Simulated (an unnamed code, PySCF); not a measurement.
What different calculations give for ITl (SMILES [I][Tl])

```
quantity                                             value                                                                                                        level  conditions
-------------------------------------------  -------------  -----------------------------------------------------------------------------------------------------------  ----------
dipole moment                                       5.30 D                                                                                     M06-2X/def2-TZVPD, PySCF         [1]
dipole moment                                       4.44 D                                                                                        PBE/def2-TZVPD, PySCF         [1]
dipole moment                                       4.78 D                                                                                       PBE0/def2-TZVPD, PySCF         [1]
highest occupied level                            -7.78 eV                                                                                     M06-2X/def2-TZVPD, PySCF         [1]
highest occupied level                            -5.87 eV                                                                                        PBE/def2-TZVPD, PySCF         [1]
highest occupied level                            -6.88 eV                                                                                       PBE0/def2-TZVPD, PySCF         [1]
mean static polarisability                      80.4 bohr³                                                                                     M06-2X/def2-TZVPD, PySCF         [1]
mean static polarisability                      85.9 bohr³                                                                                        PBE/def2-TZVPD, PySCF         [1]
mean static polarisability                      83.0 bohr³                                                                                       PBE0/def2-TZVPD, PySCF         [1]
orbital gap                                        6.42 eV                                                                                     M06-2X/def2-TZVPD, PySCF         [1]
orbital gap                                        3.26 eV                                                                                        PBE/def2-TZVPD, PySCF         [1]
orbital gap                                        4.89 eV                                                                                       PBE0/def2-TZVPD, PySCF         [1]
atomisation energy                           82.9 kcal/mol  CCSD(T)/CBS(def2-TZVPP,def2-QZVPP) + [CCSDT(Q) - CCSD(T)]/def2-QZVPP + [CCSDTQ - CCSDT(Q)]/def2-SVP, unnamed        [2]
atomisation energy De                         345.7 kJ/mol                                                                 CCSD(T)/CBS(def2-TZVPPD,def2-QZVPPD), unnamed        [3]
vertical ionisation energy (to the doublet)        8.86 eV                                                                 CCSD(T)/CBS(def2-TZVPPD,def2-QZVPPD), unnamed        [3]
```

[1] gas phase, geometry B3LYP-D3(BJ)/def2-TZVP. [2] electronic, to ground-state atoms. No spin-orbit coupling. [3] geometry B3LYP-D3(BJ)/def2-TZVP (unnamed code). Frozen core, no spin-orbit coupling.

Each value carries the errors of the level beside it; levels differ from row to row.
